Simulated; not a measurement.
## From formation energies to a reaction energy: AlGa3N2

These are results of an electronic-structure code, DFT PBE, scalar-relativistic, plane waves, PAW, not measurements. Settings: cutoff 420 eV, Γ-centred meshes spaced at most about 0.3 Å⁻¹, and about 0.25 Å⁻¹ or finer for metals (2π included), Gaussian smearing. No spin polarisation.

The zero of energy is the elements' standard structures at the same level (N₂ as a molecule); no fitted shifts are applied.

These are static total energies at zero pressure. No dispersion correction is applied, so the spacing and binding between layers, chains or molecules are poorly described (AlGa3N2 R-3m).

A trial structure of AlGa3N2 (reached from: random cell; relaxed: space group R-3m (No. 166), a = 2.980 Å, c = 30.890 Å) has a formation energy of -0.196 eV/atom. At its composition the lowest mixture among the elements and 7 reference phases computed alike (others may be missing) consists of these:

```tsv
phase	source	ΔE_f (eV/atom)
Ga (solid)	element	-0.001
AlN (P6_3mc)	COD	-1.368
GaN (P6_3mc)	Materials Project	-0.443
```

The lowest database cell of Ga (-0.001) lies slightly below the reference, hence the non-zero entry.

Task: Write the balanced decomposition and find its energy per atom, per formula unit and per mole of formula units.

Result: Balancing Al, Ga and N gives AlGa3N2 → 2 Ga + AlN + GaN. The left side holds 6 atoms, and the products take 2/6 (Ga), 2/6 (AlN) and 2/6 (GaN) of them. The mixture therefore lies at 2/6 × (-0.001) + 2/6 × (-1.368) + 2/6 × (-0.443) = -0.604 eV/atom. The reaction energy is -0.604 − (-0.196) = -0.408 eV/atom. Times 6 atoms that is -2.448 eV per AlGa3N2, and times 96.485 it is -236 kJ per mole of AlGa3N2. Decomposition is downhill, so the trial structure is unstable against this mixture.
